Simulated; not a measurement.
The elements of this relaxed trial crystal are hidden behind letters.

```
lattice vectors (Å)
   2.8044    0.0000    0.0000
  -1.4022    2.4287    0.0000
   0.0000    0.0000    7.5056
fractional positions
X 0.0000 0.0000 0.3536
Z 0.0000 0.0000 0.0185
Q 0.0000 0.0000 0.6872
```

Method: DFT PBE, scalar-relativistic, plane waves, PAW. Plane waves to 420 eV, an 18×18×6 mesh through Γ for the 3-atom cell and 0.10 eV Gaussian smearing; collinear spin.

```
Space group                                : P6mm (No. 183)
Conventional cell                          : a = 2.804 Å, c = 7.506 Å
Volume per atom                            : 17.04 Å³
Density                                    : 7.60 g/cm³
Energy over the elements                   : +0.36 eV/atom
Gap on the 18×18×6 mesh of the 3-atom cell : 0 eV (a metal)
Net moment per atom                        : 1.25 μB
```

Energies are uncorrected and count from the elements' standard states at the same level.

Task: X is a d-block element of period 4, Z is a p-block element of period 4 and Q is a d-block element of period 5. Which elements are they?

Result: X = Mn, Z = Ge, Q = Pd, so the formula is MnGePd. Density times volume gives a mean mass of 7.60 × 17.04/1.6605 = 78.0 u per atom, and this set has 78.0 u. Mn is surrounded by 1 Pd at 2.50 Å, 1 Ge at 2.52 Å and 6 Mn at 2.80 Å; Ge is surrounded by 1 Pd at 2.49 Å, 1 Mn at 2.52 Å and 6 Ge at 2.80 Å; around Pd lie 1 Ge at 2.49 Å, 1 Mn at 2.50 Å and 6 Pd at 2.80 Å. Other sets within the hints have nearly the same mass, so mass alone doesn't settle it; this one was computed.

Another magnetic order may lie lower. A structure relaxed within its symmetry needn't be a true minimum.

Wall time of the runs with 3 atoms in the input, where recorded: PBE single point, 22 s; PBE cell relaxation (2 runs), 3.4 to 9.1 min each. They ran on one thread of Intel Xeon at 2.5 GHz (Skylake/Cascade Lake). Launch command: `dft run input.yaml --threads 1 --pin off --max-ram 2560MiB --backend cpu --events-out ev --progress --plain --runs-dir out`. The times give a sense of scale, and aren't a controlled comparison. The hosts were shared, so the times are rough. The program was a development build.
